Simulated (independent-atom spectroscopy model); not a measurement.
Simulated: angle-resolved photoelectron peak ratio of a uniform film on a substrate, with effective attenuation lengths from TPP-2M inelastic mean free paths (nominal band gaps) corrected for elastic scattering by the single-scattering albedo, Dirac-Hartree-Slater cross sections, magic-angle geometry in the dipole approximation. Angles are from the surface normal. Film Be (1.76 g/cm³) on SiO₂ (2.2 g/cm³), photon energy 1486.7 eV, peaks Be 1s (film) and O 1s (substrate).

Attenuation lengths: 3.09 nm for the film peak in the film, 2.29 nm for the substrate peak in the film and 2.59 nm in the substrate.

Question: The model is R = R∞·[1 − exp(−d/(L_f cos θ))]/exp(−d/(L_s cos θ)), with L_f and L_s the lengths of the film and substrate peaks in the film, and R∞ = 0.2112 the ratio of the two bulk signals. How thick is the film?

| emission angle (°) | film/substrate ratio |
| --- | --- |
| 0 | 0.281 |
| 10 | 0.289 |
| 20 | 0.312 |
| 30 | 0.359 |
| 40 | 0.449 |
| 45 | 0.522 |
| 50 | 0.632 |
| 55 | 0.803 |

Answer: d = 2.2 nm. At normal emission 1 − exp(−d/L_f) = 0.509 and exp(−d/L_s) = 0.382, which gives R ≈ 0.281.
